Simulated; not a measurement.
ZnCu2GeS4 in space group I-4 (No. 82; Pearson symbol tI16) at seven volumes, the unnamed program at the PBE level (PAW), shape and atoms relaxed at each. One row is withheld.

```json
[
 {"V (Å³/atom)": "17.401", "P (GPa)": "8.65", "gap on the k-mesh (eV)": "0.88"},
 {"V (Å³/atom)": "17.975", "P (GPa)": "5.24", "gap on the k-mesh (eV)": "0.73"},
 {"V (Å³/atom)": "18.549", "P (GPa)": "2.39", "gap on the k-mesh (eV)": "0.60"},
 {"V (Å³/atom)": "19.122", "P (GPa)": "-0.01", "gap on the k-mesh (eV)": "0.47"},
 {"V (Å³/atom)": "19.696", "P (GPa)": "-2.01", "gap on the k-mesh (eV)": "0.36"},
 {"V (Å³/atom)": "20.270", "P (GPa)": "-3.70", "gap on the k-mesh (eV)": "0.25"},
 {"V (Å³/atom)": "20.843", "P (GPa)": "?", "gap on the k-mesh (eV)": "?"}
]
```

Problem. Fit the shown pressures and predict the withheld one.

Solution. P = (3/2)B₀(x^(7/2) − x^(5/2))[1 + (3/4)(B′ − 4)(x − 1)] with x = (V₀/V)^(2/3). Least squares on the six rows gives V₀ = 19.121 Å³/atom, B₀ = 73.0 GPa, B′ = 4.84. At V = 20.843, x = 0.9441 and P = -5.11 GPa. The run itself gave -5.10 GPa.

Problem. Do the same for the gap.

Solution. A parabola in y = ln(V/V₀) gives E_g = 0.47 + (-4.0)y + (3)y² eV; at y = 0.0862 that is 0.15 eV. The run gave 0.16 eV.

The cell was relaxed with PBE under the symmetry of its start. The run is not spin-polarised. Spin–orbit coupling is left out wherever it is not named.

Potentials: the later of the program's two PAW sets.
